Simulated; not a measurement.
MoSe₂ (2H-MoS2 type, space group P6_3/mmc)

```
MoSe2
1.0
    3.30541     0.00000     0.00000
   -1.65270     2.86257     0.00000
    0.00000     0.00000    13.09573
Mo Se
2 4
Direct
  0.33333   0.66667   0.25000
  0.66667   0.33333   0.75000
  0.33333   0.66667   0.62344
  0.66667   0.33333   0.12344
  0.66667   0.33333   0.37656
  0.33333   0.66667   0.87656
```

The volume is varied about the relaxed value V₀ at fixed cell shape. The atoms relax within the cell's symmetry.

Computed with r2SCAN+rVV10 (plane waves to 500 eV, PAW, scalar-relativistic). k mesh 11×11×3 (Γ-centred), Fermi-Dirac smearing 0.05 eV. E stands for the smeared free energy. With the shape held, the modulus is that of even scaling; a crystal free to change shape is softer. MoSe2 is run without spin polarisation. MoSe2 was relaxed with its symmetry unable to fall. ΔE is measured from the relaxed starting cell.

```csv
V (Å³/atom),ΔE (meV/atom)
19.413,15.9
19.723,8.7
20.032,3.7
20.342,0.9
20.652,0.0
20.962,0.9
21.271,3.4
21.581,7.5
21.891,12.9
```

Question: What bulk modulus at fixed cell shape B₀ follows from a third-order Birch-Murnaghan fit?

Answer: 61.6 GPa.

Question: What is the fitted pressure derivative B₀′?

Answer: 4.4.

(A scan under strain: stresses follow from slopes of the energy per volume, elastic moduli from its curvatures.)
